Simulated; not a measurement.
A generated cell, not matched to a known phase here, of Cu₂Te: P6₃mc (No. 186), hP6; a = b = 4.325 Å, c = 7.334 Å, α = β = 90.00°, γ = 120.00°; Cu 2b (0.667, 0.333, 0.430); Cu 2a (0.000, 0.000, 0.490); Te 2b (0.667, 0.333, 0.081). Method: r2SCAN (plane waves to 500 eV, PAW, scalar-relativistic). Element references, the lowest calculated here: Te (P3₁21), Cu (Fm-3m).

Total energies (eV/atom, σ → 0; comparable only within this code, potentials and settings):

| phase | E (eV/atom) |
|---|---|
| Cu2Te (P6₃mc) | -6752.442 |
| Te (P3₁21) | -6994.823 |
| Cu (Fm-3m) | -6631.239 |

Problem. What is the formation energy of this P6₃mc form of Cu2Te from the elements?

Solution. E_f = -6752.442 − [2 × (-6631.239) + 1 × (-6994.823)] / 3 = -0.01 eV/atom.

A lower structure of this composition may exist.

Static energies, no anion corrections, no zero-point energy. Values are rounded to 0.01 eV/atom. Not shown to be the ambient phase of their composition (a lower form may be missing, and a cell relaxed within its start's symmetry can be a saddle point): Cu2Te (P6₃mc). Spin-orbit coupling is missing from these energies, which matters for elements this heavy. The compounds carry no spin polarisation.
